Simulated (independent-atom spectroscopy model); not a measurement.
**Sm₂C: electron backscattering and penetration**

Material: Sm₂C, density 6.942 g/cm³ (from a DFT-relaxed cell). Monte Carlo simulation with 6000 electron tracks, free-atom Dirac elastic cross sections and the Joy-Luo stopping power; no straggling, secondaries or channelling.

Beam tilt 60° from the normal.

```csv
beam (keV),backscatter coefficient,mean exit energy / beam energy,depth holding 99 % of tracks (nm),median deposition depth (nm),radius holding 90 % of exits (nm)
7,0.59,0.79,250,61,140
20,0.60,0.82,1300,340,690
30,0.60,0.83,2400,650,1300
```

Run: 1.5 s of CPU time on 1 thread of Intel(R) Xeon(R) Processor @ 2.60GHz (shared host), peak memory 0.87 GiB.
